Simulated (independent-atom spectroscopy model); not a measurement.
Simulated ion backscattering from a thin film (Rutherford cross sections with L'Ecuyer screening, mean atomic weights, no energy loss or resonances); ideal resolution, and atoms about as light as the ion give no peak. Conditions: 2 MeV ⁴He ions, scattering angle 150°.

Task: Which composition gives this spectrum?

```
energy (keV)  relative intensity
        1145                 4.7
        1591                25.9
        1799               100.0
```

In this model the signal per atom, relative to the largest, is 0.0472 for the peak at 1145, 0.259 for the peak at 1591, 1.00 for the peak at 1799.

A. Pr₂Al₂Zn
B. PrAl₂Zn₂
C. PrAlZn
D. Pr₂AlZn

Result: C. Assignments: 1145 Al, 1591 Zn, 1799 Pr. Intensity over signal per atom gives Al 4.7/0.0472 ≈ 100, Zn 25.9/0.259 ≈ 100, Pr 100.0/1.00 ≈ 100, in the ratio 1 : 1 : 1.
